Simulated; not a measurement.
A run. Input:

Input:
```yaml
crystal:
  lattice:
    - [4.331569, 0.0, 0.0]
    - [0.0, 4.331569, 0.0]
    - [0.0, 0.0, 2.789552]
  atoms:
    - { symbol: Si, position: [0.0, 0.0, 0.0] }
    - { symbol: Si, position: [0.5, 0.5, 0.5] }
    - { symbol: O, position: [0.30496, 0.30496, 0.0] }
    - { symbol: O, position: [0.80496, 0.19504, 0.5] }
    - { symbol: O, position: [0.19504, 0.80496, 0.5] }
    - { symbol: O, position: [0.69504, 0.69504, 0.0] }
kpoints:
  mp_grid: { grid: [6, 6, 9] }
basis: { xc_grid: 2 }
hamiltonian:
  xc: pbe
  pseudopotentials: { kind: paw }
scf:
  occupations: { method: gaussian, width: 0.05 }
relax:
  f_tol: 0.02
  max_steps: 150
  cell: {}
output: { eigenvalues: true }
```

Output (shortened):

```
Pseudopotential: Si, paw, valence charge 4
Pseudopotential: O, paw, valence charge 6
Functional definition: PBE
Crystal: 6 atoms, lattice volume = 52.339 Å³
Basis set: ecut = 420 eV, 1025 PW (Γ), exchange–correlation on 60×60×40 points (8 copies of the dense FFT grid, shifted against one another)
Bands: 22, of which v1, the nominal top of the filled ones, is band 16 counted from 1 (15 counted from 0)
Symmetry: 16 space group operations
Space group: P42/mnm (ITA 136), of the structure as read, at distance tolerance 3.7e-5 Å
k-points: 50 of 324
SCF 1 converged in 6 iterations: F = -3546.693981 eV  dr2 = 7.93e-9
relax step   1: F+E_penalty+E_count = -3546.69398130 eV  Δ(F+E_penalty+E_count) = +0.000e0 eV  max|allowed force component| = 4.661e-1 eV/Å  Δτ_max = 0.0000 Å  P = -21.586 GPa  Ω = 52.339 Å³  (6 SCF iters, dr2 threshold 1.00e-7 eV, accepted)
Crystal: 6 atoms, lattice volume = 50.380 Å³
Basis set: ecut = 420 eV, 993 PW (Γ), exchange–correlation on 60×60×40 points (8 copies of the dense FFT grid, shifted against one another)
SCF 2 converged in 5 iterations: F = -3546.923080 eV  dr2 = 1.90e-7
relax step   2: F+E_penalty+E_count = -3546.92307965 eV  Δ(F+E_penalty+E_count) = -2.291e-1 eV  max|allowed force component| = 2.711e-1 eV/Å  Δτ_max = 0.0038 Å  P = -12.440 GPa  Ω = 50.380 Å³  energy of the carried Pulay correction = +1.200e-2 eV  (5 SCF …
Crystal: 6 atoms, lattice volume = 47.968 Å³
Basis set: ecut = 420 eV, 933 PW (Γ), exchange–correlation on 60×60×40 points (8 copies of the dense FFT grid, shifted against one another)
SCF 3 converged in 6 iterations: F = -3547.033228 eV  dr2 = 3.66e-9
relax step   3: F+E_penalty+E_count = -3547.03322799 eV  Δ(F+E_penalty+E_count) = -1.101e-1 eV  max|allowed force component| = 3.846e-2 eV/Å  Δτ_max = 0.0043 Å  P = +2.113 GPa  Ω = 47.968 Å³  energy of the carried Pulay correction = +2.741e-2 eV  (6 SCF …
Crystal: 6 atoms, lattice volume = 48.388 Å³
Basis set: ecut = 420 eV, 961 PW (Γ), exchange–correlation on 60×60×40 points (8 copies of the dense FFT grid, shifted against one another)
SCF 4 converged in 5 iterations: F = -3547.034077 eV  dr2 = 1.42e-7
relax step   4: F+E_penalty+E_count = -3547.03407736 eV  Δ(F+E_penalty+E_count) = -8.494e-4 eV  max|allowed force component| = 7.813e-3 eV/Å  Δτ_max = 0.0051 Å  P = +0.055 GPa  Ω = 48.388 Å³  energy of the carried Pulay correction = +2.467e-2 eV  (5 SCF …
Crystal: 6 atoms, lattice volume = 48.403 Å³
SCF 5 converged in 4 iterations: F = -3547.033993 eV  dr2 = 4.95e-9
relax step   5: F+E_penalty+E_count = -3547.03399264 eV  Δ(F+E_penalty+E_count) = +8.472e-5 eV  max|allowed force component| = 9.533e-3 eV/Å  Δτ_max = 0.0005 Å  P = -0.027 GPa  Ω = 48.403 Å³  energy of the carried Pulay correction = +2.458e-2 eV  (4 SCF …
Crystal: 6 atoms, lattice volume = 48.401 Å³
SCF 6 converged in 3 iterations: F = -3547.034025 eV  dr2 = 7.28e-9
relax step   6: F+E_penalty+E_count = -3547.03402512 eV  Δ(F+E_penalty+E_count) = -3.248e-5 eV  max|allowed force component| = 1.490e-5 eV/Å  Δτ_max = 0.0003 Å  P = +0.000 GPa  Ω = 48.401 Å³  energy of the carried Pulay correction = +2.459e-2 eV  (3 SCF …
Crystal: 6 atoms, lattice volume = 48.401 Å³
Basis set: ecut = 420 eV, 961 PW (Γ), exchange–correlation on 60×60×36 points (8 copies of the dense FFT grid, shifted against one another)
SCF 7 converged in 6 iterations: F = -3547.018794 eV  dr2 = 4.74e-12
relax step   7: F+E_penalty+E_count = -3547.01879390 eV  Δ(F+E_penalty+E_count) = +1.523e-2 eV  max|allowed force component| = 1.191e-3 eV/Å  Δτ_max = 0.0000 Å  P = -0.669 GPa  Ω = 48.401 Å³  stress off target by 7.52e-1 GPa  SCF on the basis re-selected at …
Crystal: 6 atoms, lattice volume = 48.285 Å³
SCF 8 converged in 4 iterations: F = -3547.019777 eV  dr2 = 4.26e-8
relax step   8: F+E_penalty+E_count = -3547.01977746 eV  Δ(F+E_penalty+E_count) = -9.836e-4 eV  max|allowed force component| = 4.503e-4 eV/Å  Δτ_max = 0.0006 Å  P = -0.001 GPa  Ω = 48.285 Å³  energy of the carried Pulay correction = +7.447e-4 eV  (4 SCF …
Crystal: 6 atoms, lattice volume = 48.285 Å³
SCF 9 converged in 5 iterations: F = -3547.018984 eV  dr2 = 1.85e-11
relax step   9: F+E_penalty+E_count = -3547.01898358 eV  Δ(F+E_penalty+E_count) = +7.939e-4 eV  max|allowed force component| = 3.870e-4 eV/Å  Δτ_max = 0.0000 Å  P = -0.020 GPa  Ω = 48.285 Å³  stress off target by 2.56e-2 GPa  SCF on the basis re-selected at …
SCF converged after 5 iterations
Stability not checked: this state was not tested for a lower state beside it, because too few of the mixer's solves of this state at the end of the SCF gave a …
Free energy (F): -3547.018984 eV
Harris-Foulkes:  -3547.018984 eV  (|F-HF|=1.86e-11)
Internal energy: -3547.018984 eV  (E = F + TS)
E sigma→0 (E₀):  -3547.018984 eV
Fermi energy:    12.514491 eV
--- Per-component energies (eV) ---
  E_band       = 52.947134
  E_kinetic    = 810.588239
  E_local      = -1244.902941  (includes V_loc(G=0)·N_el)
  E_nonlocal   = 235.669893
  E_hartree    = 440.980336
  E_xc         = -411.038456
  E_vxc        = -478.419019  (∫ρ·V_xc dr)
  E_paw        = -1661.188482  (= ΣΔE_a)
  E_vpaw       = -151.959980  (= ΣTr[D̂ρ^β])
  E_aug_tail   = 0.010307  (compensation charges beyond the density's cutoff)
  E_ewald      = -1717.137880
  E_smearing   =  0.000000  (= −TS)
  E_closure    = 0.000000  (closes the sum)
  Σ components = -3547.018984   (vs F -3547.018984, Δ=0.00e0)
--- Forces (eV/Å), atoms counted from 1 ---
  atom   1  Si     0.00000000     0.00000000     0.00000000
  atom   2  Si     0.00000000     0.00000000     0.00000000
  atom   3  O     -0.00038700    -0.00038700     0.00000000
  atom   4  O     -0.00038700     0.00038700     0.00000000
  atom   5  O      0.00038700    -0.00038700     0.00000000
  atom   6  O      0.00038700     0.00038700     0.00000000
  max |Σ_I F_I| component: 3.04e-18 eV/Å
--- Stress (GPa, compression-positive) ---
       -0.025591       0.000000       0.000000
        0.000000      -0.025591       0.000000
        0.000000       0.000000      -0.009846
  P = ⅓ Tr σ = -0.0203 GPa (-0.203 kbar)
--- Band table (eV; the first three rows and the last of 50) ---
  k-point 0: bands = ["-12.1960", "-8.7428", "-8.7428", "-8.5812", "-0.6004", "3.7809", "3.7809", "4.0753", "4.8021", "5.0499", "6.9851", "6.9851", "7.5017", "9.1458", "9.1458", "9.9950", "15.0340", "16.6228", "18.3151", "18.3151", "21.0978", "21.5301"]
  k-point 1: bands = ["-12.0372", "-8.6625", "-8.6625", "-8.5591", "-0.5401", "3.9166", "3.9166", "4.2496", "4.3514", "4.8290", "6.4405", "6.4405", "6.8995", "9.0345", "9.0345", "9.8596", "15.6453", "17.4624", "19.0099", "19.0099", "20.3783", "22.3076"]
  k-point 2: bands = ["-11.5775", "-8.5572", "-8.4487", "-8.4487", "-0.4027", "3.5576", "3.9803", "4.3030", "4.3030", "4.7601", "5.2546", "5.2546", "5.8585", "8.6785", "8.6785", "9.4300", "16.7588", "19.1768", "19.9735", "20.5665", "20.5665", "23.2776"]
  k-point 49: bands = ["-9.3707", "-9.3707", "-8.2064", "-8.2064", "-0.3910", "-0.3910", "2.2232", "2.2232", "5.5201", "5.5201", "5.6327", "5.6327", "8.2857", "8.2857", "8.5050", "8.5050", "16.8970", "16.8970", "20.7468", "20.7468", "21.6425", "21.6425"]
--- Relaxed structure (7 steps of the walk, 7 accepted, 2 SCFs on fresh bases) ---
  F+E_penalty+E_count = -3547.01898358 eV   max|allowed force component| = 3.870e-4 eV/Å   (the final SCF, on the basis selected at the relaxed cell)
  cell:  # Å, volume = 48.2848 Å³
    - [4.236408065015132, 0.0, 0.0]
    - [0.0, 4.236408065015132, 0.0]
    - [0.0, 0.0, 2.6903864906451647]
  atoms:
    - { symbol: Si, position: [1.0012096517317457e-19, 0.0, 0.0] }
    - { symbol: Si, position: [0.5, 0.5, 0.5] }
    - { symbol: O, position: [0.3069948991712162, 0.3069948991712162, 0.0] }
    - { symbol: O, position: [0.8069948991712163, 0.19300510082878383, 0.5] }
    - { symbol: O, position: [0.19300510082878383, 0.8069948991712163, 0.5] }
    - { symbol: O, position: [0.6930051008287837, 0.6930051008287837, 0.0] }
```

Cost: very roughly 17 core-seconds on shared cores.

Space group P4_2/mnm (rutile). This is a known high-pressure phase of the composition, computed here at zero pressure and temperature. The cell was relaxed with PBE under the symmetry of its start; its stability against distortions is not shown here.

Potentials: the later of the program's two PAW sets.

The program is a plane-wave DFT code.
